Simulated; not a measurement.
A geometry of Pt away from equilibrium: step 24 of the relaxation of a generated trial cell of Pt in the AFLOW prototype A_hP4_194_f (as in C). These are PBEsol (plane waves to 420 eV, PAW, scalar-relativistic) values and carry that method's errors. Γ-centred k-mesh 11×11×6 on the run's cell (coarser than for final values), Fermi–Dirac smearing 0.05 eV.

```xyz
4
Lattice="2.7827 0.0000 0.0000 -1.3914 2.4099 0.0000 0.0000 0.0000 9.0541" Properties=species:S:1:pos:R:3:forces:R:3 pbc="T T T" free_energy=-49534.411 pressure_GPa=12.6
Pt     0.0000     1.6066     1.0512    0.0000    0.0000   -0.1090
Pt     1.3914     0.8033     5.5783    0.0000    0.0000   -0.1090
Pt     1.3914     0.8033     8.0029    0.0000    0.0000    0.1090
Pt     0.0000     1.6066     3.4758    0.0000    0.0000    0.1090
```

Positions in Å, forces in eV/Å, free energy of the cell in eV (comparable only within this code, potentials and settings). Largest force: 0.11 eV/Å, on Pt1, Pt2, Pt3, Pt4 (atoms numbered as listed); the geometry lies 0.13 eV/atom above the end of its relaxation.

No spin polarisation in the result.

The run could not lose the symmetry of its start: the end is stationary, and may be a saddle point rather than a minimum.

The end of the path is a generated cell of Pt: the first start was made by placing the elements on the sites of a structure type, and the end was not matched to a known phase here, so it may be hypothetical. Known forms of Pt include space group No. 225.
